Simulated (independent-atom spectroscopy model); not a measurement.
## Ion backscattering of TcF₆

Material: TcF₆, density 3.726 g/cm³ (from a DFT-relaxed cell). Simulated ion backscattering from a thin film (Rutherford cross sections with L'Ecuyer screening, mean atomic weights, no energy loss or resonances); ideal resolution, and atoms about as light as the ion give no peak.

Input settings:

```yaml
task: "rbs"
elements: ["Tc", "F"]
counts: [1, 6]
density: 3.726   # g/cm^3
ion: "H"
ion_energy: 0.3   # MeV
scattering_angle: 165   # deg
```

Conditions: 0.3 MeV ¹H ions, scattering angle 165°.

```
energy (keV)  assignment  relative intensity  kinematic factor  cross section (b/sr)
       243.5           F                26.7            0.8117                  1.20
       288.1          Tc               100.0            0.9604                  26.9
```

Problem. How do the shares of the listed intensity compare with the atomic fractions?

Solution. Tc: 78.9 % of the intensity, 14.3 % of the atoms; F: 21.1 % of the intensity, 85.7 % of the atoms. The Rutherford cross section grows roughly as Z².
